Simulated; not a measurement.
A starting guess for AlRu₃N:

```
CELL_PARAMETERS angstrom
      3.78390     0.00000     0.00000
      0.00000     3.78390     0.00000
      0.00000     0.00000     3.78390
ATOMIC_POSITIONS crystal
  Al 0.00000 0.00000 0.00000
  Ru 0.00000 0.50000 0.50000
  Ru 0.50000 0.00000 0.50000
  Ru 0.50000 0.50000 0.00000
  N  0.50000 0.50000 0.50000
```

Spin-polarised; directions of the starting spins, atom by atom: 0 ↑ ↑ ↑ 0.

Task: What pressure does PBEsol in a plane-wave PAW code find here?

Result: 51.7 GPa.

Task: Cell and atoms are relaxed under the start's symmetry. What changes?

Result: The volume grows by 14.5 % and the energy changes by -223 meV/atom; space group Pm-3m. Structure at the end of this first relaxation, on a coarse k-mesh:
```
CELL_PARAMETERS angstrom
      3.95816     0.00000     0.00000
      0.00000     3.95816     0.00000
      0.00000     0.00000     3.95816
ATOMIC_POSITIONS crystal
  Al 0.00000 0.00000 0.00000
  Ru 0.00000 0.50000 0.50000
  Ru 0.50000 0.00000 0.50000
  Ru 0.50000 0.50000 0.00000
  N  0.50000 0.50000 0.50000
```

The start of the workflow was typed in or built on a structure type; neither database checked (COD, Materials Project) lists it. Whether it is the stable phase at ambient conditions was not checked. The PBEsol relaxation kept the symmetry of its start; its stability against distortions is not shown here. The workflow began spin-polarised and lost its moments.

Potentials: the earlier of the program's two PAW sets. The files were generated under PBE; for other functionals the program regenerates the frozen cores, and for LDA and PBEsol the local potential too.
